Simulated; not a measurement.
**What relativity does to CoIr**

```
CELL_PARAMETERS angstrom
2.67791 0.00000 0.00000
-1.33896 2.31914 0.00000
0.00000 0.00000 4.18714
ATOMIC_POSITIONS crystal
Co 0.00000 0.00000 0.00000
Ir 0.66667 0.33333 0.50000
```

The cell comes from a relaxation on PAW files under the same functional, begun from a database entry that needn't be the ground state.

All-electron LAPW under PBE, with a Γ-centred 18×18×10 k mesh, Fermi–Dirac smearing of 0.05 eV, spin-polarised from start moments Co1 2 μB. The basis error target is 0.5 meV/atom. The same cell is solved at each level of relativity (Schrödinger's equation, the scalar-relativistic one), and each level may then relax the cell.

The elements are taken as Co hcp, Ir fcc, each relaxed on PAW files under the same functional and computed by the same method as the compound; zero-point and thermal terms are left out. Formation energies keep the scalar-relativistic cells of compound and elements, so at the other levels neither side is at rest.

The magnetic state is the one reached from the start moments; other orders weren't searched.

Spin–orbit coupling wasn't run.

```
              level  P at the cell (GPa)  gap (eV)  ΔE(formation) at the fixed cells (eV/atom)
scalar-relativistic                -0.03      0.00                                       0.031
   non-relativistic                    ?      0.00                                       0.092
```

**Question.** What belongs in the row "non-relativistic", column "P at the cell (GPa)"?

**Answer.** 23.2.

**Question.** How do the Löwdin populations move when relativity is switched off?

**Answer.** Ir 6s 1.06 → 0.90, Ir 5d 7.93 → 8.19 electrons an atom. The projections hold only the shells that the free atoms fill, so charge of other character is partly counted to these shells and partly left out.

Time and hardware: two timed runs behind this (inputs of 2 atoms) took 13 min of wall time each, on one thread of Arm Neoverse N1. Launch command: `dft run input.yaml --threads 1 --pin off --max-ram 3072MiB --backend cpu --events-out ev --progress --plain --runs-dir out`. The hosts were shared, so the times are rough. The program was a development build.
